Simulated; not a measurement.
ZnRh:
```
ZnRh
1.0
    2.98546     0.00000     0.00000
    0.00000     2.98546     0.00000
    0.00000     0.00000     2.98546
Zn Rh
1 1
Direct
  0.50000   0.50000   0.50000
  0.00000   0.00000   0.00000
```

Relaxed with r²SCAN.

Problem. Which orbitals make up the states near the Fermi level in r²SCAN in a plane-wave PAW code?

Solution. Within 0.5 eV of the Fermi level: Rh 4d 84 %, outside the projected shells 6 %. Projections are on Löwdin-orthogonalised atomic valence shells; empty p or d shells of many metals are not among them.

Problem. Tabulate the density of states.

Solution. States/eV per cell of 2 atoms, in 0.25 eV bins, energy from the Fermi level.

```tsv
E (eV)	total	Zn 3d	Rh 4d	Rh 5s
-7.85	0.22	0.01	0.00	0.11
-7.60	0.30	0.04	0.01	0.12
-7.35	1.11	0.65	0.10	0.16
-7.10	7.24	5.96	0.56	0.31
-6.85	12.30	11.27	0.67	0.16
-6.60	12.57	11.96	0.46	0.04
-6.35	5.96	5.67	0.11	0.07
-6.10	1.77	1.50	0.05	0.10
-5.85	0.46	0.16	0.05	0.12
-5.60	0.49	0.12	0.08	0.13
-5.35	0.56	0.11	0.12	0.14
-5.10	0.68	0.12	0.18	0.16
-4.85	0.91	0.16	0.32	0.14
-4.60	2.42	0.49	1.14	0.10
-4.35	0.47	0.05	0.35	0.00
-4.10	0.24	0.02	0.15	0.02
-3.85	0.54	0.04	0.33	0.06
-3.60	0.75	0.05	0.51	0.09
-3.35	1.13	0.07	0.80	0.15
-3.10	1.71	0.10	1.23	0.22
-2.85	3.03	0.19	2.43	0.24
-2.60	3.69	0.26	3.17	0.10
-2.35	2.60	0.14	2.27	0.05
-2.10	1.38	0.05	1.20	0.02
-1.85	1.65	0.04	1.49	0.01
-1.60	3.42	0.09	3.08	0.06
-1.35	2.36	0.06	2.09	0.04
-1.10	2.76	0.06	2.48	0.07
-0.85	2.15	0.07	1.88	0.06
-0.60	3.78	0.15	3.38	0.08
-0.35	3.61	0.10	3.24	0.07
-0.10	1.33	0.04	1.05	0.06
0.15	0.82	0.02	0.60	0.05
0.40	0.69	0.01	0.50	0.05
0.65	0.60	0.01	0.44	0.04
0.90	0.30	0.01	0.15	0.04
1.15	0.25	0.01	0.11	0.04
1.40	0.27	0.01	0.11	0.04
1.65	0.33	0.01	0.13	0.06
1.90	0.88	0.01	0.43	0.26
2.15	0.87	0.01	0.37	0.26
2.40	0.72	0.01	0.26	0.20
2.65	0.64	0.01	0.20	0.16
2.90	0.59	0.00	0.16	0.14
3.15	0.54	0.00	0.13	0.12
3.40	0.51	0.00	0.10	0.10
3.65	0.48	0.00	0.09	0.09
3.90	0.45	0.00	0.07	0.08
4.15	0.43	0.00	0.06	0.07
4.40	0.46	0.00	0.05	0.06
4.65	0.35	0.00	0.04	0.05
```

Space group Pm-3m (CsCl type). The first step of the workflow began from a Materials Project structure, measured or hypothetical; the Crystallography Open Database copy checked does not list it. With Zn and Rh taken as one species the cell has the higher symmetry Im-3m, so it may be an ordered model of a mixed-site phase. Its standing as an ambient phase is unchecked. The r²SCAN relaxation kept the symmetry of its start; whether a distortion lowers the energy is not shown. The run is not spin-polarised. Spin–orbit coupling is left out wherever it is not named.

Potentials: the later of the program's two PAW sets.
